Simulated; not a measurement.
Ta2Se:
```yaml
crystal:
  lattice:
    - [3.38954, 0.00000, 0.00000]
    - [0.00000, 3.38954, 0.00000]
    - [0.00000, 0.00000, 10.67635]
  atoms:
    - { symbol: Ta, position: [0.50000, 0.00000, 0.77593] }
    - { symbol: Ta, position: [0.00000, 0.50000, 0.22407] }
    - { symbol: Ta, position: [0.00000, 0.50000, 0.92855] }
    - { symbol: Ta, position: [0.50000, 0.00000, 0.07145] }
    - { symbol: Se, position: [0.00000, 0.50000, 0.65934] }
    - { symbol: Se, position: [0.50000, 0.00000, 0.34066] }
```

Relaxed with PBE.

Which orbitals make up the states near the Fermi level in plane-wave PAW PBE?

Within 0.5 eV of the Fermi level: Ta 5d 84 %, Se 4p 8 %. Projections are on Löwdin-orthogonalised atomic valence shells; empty p or d shells of many metals are not among them.

Tabulate the density of states.

States/eV per cell of 6 atoms, in 0.25 eV bins, energy from the Fermi level.

```
E (eV)  total  Ta 5d  Se 4p  Ta 6s
------  -----  -----  -----  -----
-7.85    0.00   0.00   0.00   0.00
-7.60    0.05   0.00   0.01   0.03
-7.35    0.70   0.08   0.26   0.29
-7.10    1.93   0.31   0.91   0.59
-6.85    2.37   0.39   1.08   0.73
-6.60    2.40   0.41   1.16   0.66
-6.35    2.51   0.47   1.35   0.52
-6.10    3.67   0.78   2.13   0.55
-5.85    2.64   0.59   1.59   0.32
-5.60    3.63   0.99   2.16   0.35
-5.35    3.81   1.22   2.02   0.45
-5.10    4.03   1.35   1.91   0.63
-4.85    4.54   1.48   2.24   0.59
-4.60    3.10   0.91   1.70   0.30
-4.35    3.62   1.25   1.89   0.32
-4.10    3.89   1.77   1.64   0.34
-3.85    4.68   2.24   1.93   0.37
-3.60    4.66   2.39   1.93   0.22
-3.35    3.94   2.19   1.42   0.23
-3.10    5.43   3.34   1.51   0.42
-2.85    3.49   2.07   1.14   0.18
-2.60    2.50   1.79   0.43   0.20
-2.35    5.37   4.27   0.59   0.32
-2.10    6.12   4.44   0.92   0.45
-1.85    6.60   5.48   0.58   0.27
-1.60    5.15   4.42   0.40   0.15
-1.35    5.30   4.53   0.31   0.21
-1.10    5.77   4.93   0.31   0.23
-0.85    3.82   3.27   0.27   0.09
-0.60    2.01   1.62   0.21   0.04
-0.35    1.96   1.67   0.20   0.03
-0.10    2.54   2.17   0.19   0.08
0.15     5.83   4.86   0.50   0.12
0.40     3.46   2.83   0.28   0.09
0.65     4.90   3.80   0.51   0.23
0.90     4.52   3.40   0.52   0.25
1.15     3.36   2.48   0.50   0.16
1.40     3.30   2.46   0.54   0.13
1.65     3.42   2.58   0.54   0.13
1.90     4.43   3.45   0.60   0.14
2.15     4.88   3.68   0.72   0.16
2.40     7.07   5.42   0.84   0.30
2.65     7.24   5.71   0.67   0.36
2.90     9.23   7.40   0.70   0.54
3.15     7.95   6.38   0.57   0.55
3.40     3.98   3.12   0.32   0.30
```

Space group P4/nmm. The first step of the workflow began from a Materials Project structure, measured or hypothetical; the Crystallography Open Database files this formula in space group No. 129, but the cells were not matched. Its standing as an ambient phase is unchecked. The cell was relaxed with PBE under the symmetry of its start; whether a distortion lowers the energy is not shown. The run is not spin-polarised. A crystal of weakly bound layers computed without a dispersion correction: the cell and the soft elastic constants depend strongly on that. Scalar-relativistic: spin–orbit coupling is off unless named, which matters more the heavier the elements.

Potentials: the earlier of the program's two PAW sets.
